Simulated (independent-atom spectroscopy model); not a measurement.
Calculated core-loss signals from Born partial cross sections, each subshell integrated from its own tabulated edge; fine structure, white lines and giant resonances are missing. Listed are K, p, d and f edges from 35 to 3200 eV; where a pair is split by more than 0.35 of the window only the lower edge is given, and overlap of windows is ignored. Conditions: 300 keV beam, collection semi-angle 50 mrad, window 100 eV.

Question: Every element of the compound shows at least one peak. Which elements are present, and in what ratio?

| edge (eV) | relative intensity |
| --- | --- |
| 55 | 100.0 |
| 161 | 8.2 |
| 454 | 4.6 |
| 1071 | 0.043 |
| 1434 | 0.39 |

In this model the signal per atom, relative to the largest, is 1.00 for the peak at 55, 0.0618 for the peak at 454, 0.00346 for the peak at 1071.

Answer: NaTi₆Se₈. Assignments: 55 Se M4,5, 161 Se M2,3, 454 Ti L2,3, 1071 Na K, 1434 Se L3. Intensity over signal per atom gives Se 100.0/1.00 ≈ 100, Ti 4.6/0.0618 ≈ 75, Na 0.043/0.00346 ≈ 12, in the ratio 8 : 6 : 1.
